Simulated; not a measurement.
# AlC and its competing phases

These are results of an electronic-structure code, DFT PBE, scalar-relativistic, plane waves, PAW, not measurements. All cells share a 420 eV cutoff and Γ-centred k meshes spaced about 0.3 Å⁻¹ or finer (0.25 for metals, 2π included). No spin polarisation.

The zero of energy is the elements' standard structures at the same level; no fitted shifts are applied.

Temperature and zero-point effects are left out. Weakly bound directions are ill-defined at this level, which has no dispersion term (AlC P1). The reference form of C is held partly by dispersion forces, which this level lacks.

The competitors are the elements and 1 reference phase of this chemical system (from databases or known types: Al4C3), relaxed at the same level; other known phases may be missing.

The candidate was reached from: a relaxed cell, shaken at random and relaxed again.

```
CELL_PARAMETERS angstrom
2.54287 0.00000 0.00000
1.25878 6.38890 0.00000
0.46205 0.64855 12.40036
ATOMIC_POSITIONS crystal
Al 0.35369 0.75134 0.68221
Al 0.01568 0.48480 0.54127
Al 0.68159 0.12303 0.61266
Al 0.34369 0.85670 0.45725
Al 0.00568 0.59016 0.31630
Al 0.67783 0.21847 0.38585
C 0.09773 0.77427 0.00080
C 0.76448 0.44079 0.00068
C 0.43109 0.10758 0.00074
C 0.54280 0.88437 0.00080
C 0.20955 0.55089 0.00073
C 0.87619 0.21759 0.00071
```

**Question.** Into what would it decompose?

**Answer.** Its formation energy is 0.195 eV/atom. The lowest competing mixture at this composition is this:

```json
{"phase": "C", "space group": "-", "source": "element", "share of atoms": "0.1250", "ΔE_f (eV/atom)": "-0.0002"}
{"phase": "Al4C3", "space group": "R-3m (No. 166)", "source": "COD", "share of atoms": "0.8750", "ΔE_f (eV/atom)": "-0.089"}
```

The lowest database cell of C (-0.0002) lies slightly below the reference, hence the non-zero entry.

The mixture lies at -0.078 eV/atom, and the candidate lies 0.27 eV/atom above it. The candidate matches no cell in the subsets of the Crystallography Open Database and the Materials Project at hand. The margin is far too high for a likely synthesis. It holds C–C nets (shortest 1.43 Å).
